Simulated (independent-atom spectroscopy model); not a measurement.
Calculated by the mixture rule from the Elam, Ravel and Sieber tables (narrow beam).

Question: What fraction of a narrow beam of 356 keV photons passes 5.7 mm of Th₆Mn₂₃ (density 9.819 g/cm³)?

Answer: The formula mass is 2656 g/mol (xraylib weights).

```csv
element,atoms,mass fraction,μ/ρ (cm²/g),product
Th,6,0.5242,0.3483,0.1826
Mn,23,0.4758,0.09688,0.04610
```

The sum is μ/ρ = 0.2287 cm²/g, so μ = 2.245 cm⁻¹ and the transmission is exp(−μt) = 0.278.
